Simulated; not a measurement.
input.yaml

```yaml
crystal:
  lattice:
    - [6.4360114891, 0.2501972492, 0.2501972492]
    - [0.2501972492, 6.4360114891, -0.2501972492]
    - [0.2501972492, -0.2501972492, 6.4360114891]
  atoms:
    - { symbol: Ba, position: [-0.0004696662, 0.4973711373, 0.4935555118] }
    - { symbol: Ba, position: [0.5064444882, 0.0004696662, 0.4973711373] }
    - { symbol: Ba, position: [0.5026288627, 0.4935555118, 0.0004696662] }
    - { symbol: Ca, position: [-0.0086036848, 0.0086036848, 0.0086036848] }
basis:
  ecutwfc: 420
kpoints:
  mp_grid: { grid: [6, 6, 6] }
hamiltonian:
  xc: pbe
scf:
  occupations: { method: gaussian, width: 0.1 }
output:
  forces: true
  stress: true
  eigenvalues: true
  populations: true
```

Command:
```bash
dft run input.yaml --threads 1 --pin off --max-ram 1331MiB --backend cpu --events-out ev --progress --plain --runs-dir out
```

Computed with an electronic-structure code, DFT PBE, scalar-relativistic, plane waves, PAW.

Part of what the program printed, abridged (iterations and final results):

```
SCF iter   1: F=—  HF=-19665.105401 eV  |F-HF|=—  |Δ(HF+E_count)|=         —  Δρ=2.03e-3  dr2=4.21e-2  ethr=1.77e-3  ⟨swp⟩=9.3  Hψ=5403  notcnv=0
SCF iter   2: F=—  HF=-19665.102882 eV  |F-HF|=—  |Δ(HF+E_count)|=   2.52e-3  Δρ=1.27e-3  dr2=1.86e-2  ethr=1.05e-4  ⟨swp⟩=1.8  Hψ=1350  notcnv=0
SCF iter   3: F=—  HF=-19665.099856 eV  |F-HF|=—  |Δ(HF+E_count)|=   3.03e-3  Δρ=2.84e-4  dr2=5.13e-4  ethr=4.66e-5  ⟨swp⟩=2.0  Hψ=1153  notcnv=0
SCF iter   4: F=—  HF=-19665.099880 eV  |F-HF|=—  |Δ(HF+E_count)|=   2.34e-5  Δρ=9.65e-5  dr2=6.26e-5  ethr=1.28e-6  ⟨swp⟩=2.5  Hψ=1541  notcnv=0
SCF iter   5: F=—  HF=-19665.099841 eV  |F-HF|=—  |Δ(HF+E_count)|=   3.87e-5  Δρ=2.20e-5  dr2=4.42e-6  ethr=1.56e-7  ⟨swp⟩=1.6  Hψ=1154  notcnv=0
SCF iter   6: F=—  HF=-19665.099841 eV  |F-HF|=—  |Δ(HF+E_count)|=   1.43e-8  Δρ=7.10e-6  dr2=2.99e-7  ethr=1.10e-8  ⟨swp⟩=2.0  Hψ=1254  notcnv=0
SCF iter   7: F=-19665.099841 eV  HF=-19665.099841 eV  |F-HF|=1.39e-8  |Δ(HF+E_count)|=   1.09e-8  Δρ=3.03e-6  dr2=2.70e-8  ethr=2.50e-10  ⟨swp⟩=9.6  Hψ=5988  notcnv=0
SCF 1 converged in 7 iterations: F = -19665.099841 eV  dr2 = 2.70e-8
SCF converged after 7 iterations
Free energy (F): -19665.099841 eV
Harris-Foulkes:  -19665.099841 eV  (|F-HF|=1.39e-8)
Internal energy: -19665.065538 eV  (E = F + TS)
E sigma→0 (E₀):  -19665.082689 eV
Entropy (-TS):   -0.034303 eV (-8.576 meV/atom)
Fermi energy:    4.750402 eV
--- Per-component energies (eV) ---
  E_band       = -476.343717
  E_kinetic    = 770.411677
  E_local      = -2159.249590  (includes V_loc(G=0)·N_el)
  E_nonlocal   = 234.294095
  E_hartree    = 708.426459
  E_xc         = -633.259190
  E_vxc        = -567.136623  (∫ρ·V_xc dr)
  E_paw        = -16535.419222  (= ΣΔE_a)
  E_vpaw       = -171.515906  (= ΣTr[D̂ρ^β])
  E_aug_tail   = -0.000011  (compensation charges beyond the density's cutoff)
  E_ewald      = -2050.269756
  E_smearing   = -0.034303  (= −TS)
--- Forces (eV/Å), atoms counted from 1 ---
  atom   1  Ba     0.02590035     0.04401980     0.08256993
  atom   2  Ba    -0.08256993    -0.02590035     0.04401980
  atom   3  Ba    -0.04401980     0.08256993    -0.02590035
  atom   4  Ca     0.10068664    -0.10068664    -0.10068664
--- Stress (GPa, compression-positive) ---
       -0.943218      -0.528023      -0.528023
       -0.528023      -0.943218       0.528023
       -0.528023       0.528023      -0.943218
  P = ⅓ Tr σ = -0.9432 GPa (-9.432 kbar)
--- Band table (eV; the first three rows and the last of 40) ---
  k-point 0: bands = ["-38.0401", "-24.3500", "-24.3158", "-24.3158", "-19.0139", "-18.9896", "-18.9896", "-9.6819", "-9.6819", "-9.5558", "-9.5107", "-9.4414", "-9.4414", "-9.3730", "-9.3730", "-9.3476", "1.8003", "3.8121", "4.2966", "4.2966", "4.7823", "4.7823", "4.8224", "5.9961"]
  k-point 1: bands = ["-38.0401", "-24.3480", "-24.3179", "-24.3158", "-19.0139", "-18.9896", "-18.9895", "-9.6733", "-9.6620", "-9.5491", "-9.5083", "-9.4474", "-9.4433", "-9.3868", "-9.3840", "-9.3595", "1.9405", "3.8643", "4.2326", "4.4261", "4.8232", "4.8527", "4.8788", "5.8607"]
  k-point 2: bands = ["-38.0401", "-24.3428", "-24.3231", "-24.3157", "-19.0138", "-18.9896", "-18.9895", "-9.6543", "-9.6070", "-9.5317", "-9.4990", "-9.4662", "-9.4520", "-9.4407", "-9.4080", "-9.3687", "2.3384", "3.5796", "4.3483", "4.7535", "4.9140", "5.0260", "5.0718", "5.6503"]
  k-point 39: bands = ["-38.0401", "-24.3324", "-24.3324", "-24.3165", "-19.0139", "-18.9897", "-18.9897", "-9.7511", "-9.6210", "-9.6210", "-9.5684", "-9.3964", "-9.3964", "-9.3642", "-9.3583", "-9.3583", "3.2184", "3.9368", "3.9368", "4.1398", "5.0172", "5.0172", "5.2186", "5.8491"]
--- Löwdin populations: 4 sites ---
  site symbol q [e]
     0     Ba      9.4213
     1     Ba      9.4213
     2     Ba      9.4213
     3     Ca      9.5511
  spilling = 0.054628 (of n_electrons = 40.000000)
```

The calculation finished and met its thresholds.

The PBE single point behind this (4 atoms in its input) needed 58 s on one thread (processor not recorded). The program was a development build.
